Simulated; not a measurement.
# Formation energy of rocksalt-structured AcSe

The computed numbers are results of LDA, scalar-relativistic (no spin polarisation) in a plane-wave PAW code at 600 eV, 8×8×8 k-mesh, Gaussian smearing of 0.05 eV; PAW files: the program's generated set soft_2.

The structure was built from a prototype; whether the compound forms in it isn't claimed.

The structure is cubic, space group Fm-3m (No. 225). The conventional cell has a = 6.187 Å, b = 6.187 Å, c = 6.187 Å, α = 90.00°, β = 90.00°, γ = 90.00°. Around Ac (site symmetry m-3m) lie 6 Se at 3.09 Å. Se (site symmetry m-3m) is surrounded by 6 Ac at 3.09 Å. (Neighbours are counted to 15 % beyond the shortest distance.)

The elements were computed in their standard states with the same datasets, cutoff and functional (metals past bismuth relaxed, though not below 94.5 % of their measured volumes, the rest of the way estimated from pressure and bulk modulus). Absolute energies hang on the potentials; compare differences alone.

Energy of the relaxed cell (2 atoms, smearing extrapolated to zero): -21063.352 eV. Elements, in eV/atom: Ac -15676.210, Se -5383.260.

Q: What is the formation energy?

A: [-21063.352 − (1 × -15676.210 + 1 × -5383.260)] / 2 = -1.94 eV/atom, or -187 kJ per mole of atoms.

The value is for 0 K, without zero-point energy. Uncorrected semilocal values for oxides, chalcogenides and halides often miss by tenths of an eV an atom. A negative value shows stability against the elements alone, not against other compounds or structures.

The calculation's cell holds 37 valence electrons, an odd number. Without magnetic order each band takes two, so one stays part-filled and the crystal must be a metal. A formal count (Ac³⁺, Se²⁻) leaves 1 electron a formula unit beyond the anions' closed shells. It goes into the bands above the anion p states, which fits the metal found.

For elements this heavy, spin–orbit coupling would shift levels and gaps; it isn't included here. Spin polarisation wasn't tried.

Timing: 5 of the runs behind this (LDA single point; inputs of 2 atoms) needed 2.6 to 9.6 s of wall time each (median 2.8 s), on 4 threads (processor not recorded). The program was a development build.
